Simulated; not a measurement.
Relaxed-ion elastic tensor of SrHfO$_{3}$ (cubic perovskite, space group No. 221) in GPa (Voigt order), plane-wave PAW PBEsol; density 7.54 g/cm³, 13.84 Å³ per atom.

```
      1     2     3     4     5     6
-  ----  ----  ----  ----  ----  ----
1   365  74.1  74.1   0.0   0.0   0.0
2  74.1   365  74.1   0.0   0.0   0.0
3  74.1  74.1   365   0.0   0.0   0.0
4   0.0   0.0   0.0  80.8   0.0   0.0
5   0.0   0.0   0.0   0.0  80.8   0.0
6   0.0   0.0   0.0   0.0   0.0  80.8
```

**Question.** Is the crystal mechanically stable?

**Answer.** Yes: the smallest eigenvalue of C is 80.8 GPa.

**Question.** Work out the Voigt, Reuss and Hill averages.

**Answer.** K_V = 171, K_R = 171, K_H = 171; G_V = 107, G_R = 98.3, G_H = 102 GPa.

**Question.** Give Young's modulus, Poisson's ratio, Pugh's ratio and the universal anisotropy index.

**Answer.** E = 9KG/(3K + G) = 256 GPa; ν = 0.25; K/G = 1.67 (near the Pugh limit of 1.75, no verdict); A_U = 5G_V/G_R + K_V/K_R − 6 = 0.43.

**Question.** Estimate the sound speeds and the Debye temperature.

**Answer.** v_l = √((K + 4G/3)/ρ) = 6390 m/s, v_t = √(G/ρ) = 3690 m/s, mean 4090 m/s; Θ = (h/k)(3n/4πV)^(1/3) v_m = 508 K.

**Question.** Give the Zener ratio and Young's modulus along [100], [110] and [111].

**Answer.** A = 2C44/(C11 − C12) = 0.56; 1/E = S11 − 2(S11 − S12 − S44/2)Γ with Γ = 0, 1/4, 1/3 gives 340, 232, 209 GPa.

**Question.** Solve the Christoffel equation for the three sound speeds along [100], [110], [111].

**Answer.** Eigenvalues of C_ijkl n_j n_l equal ρv². In km/s, slowest first: [100] 3.27, 3.27, 6.96; [110] 3.27, 4.39, 6.31; [111] 4.05, 4.05, 6.08.

Space group Pm-3m (cubic perovskite). The first step of the workflow began from a Materials Project structure, measured or hypothetical; the Crystallography Open Database files this formula in space group No. 221, but the cells were not matched. Whether it is the stable phase at ambient conditions was not checked. Symmetry was held in the PBEsol relaxation; whether a distortion lowers the energy is not shown. The run is not spin-polarised. Scalar-relativistic: spin–orbit coupling is off unless named, which matters more the heavier the elements.

Potentials: the later of the program's two PAW sets.
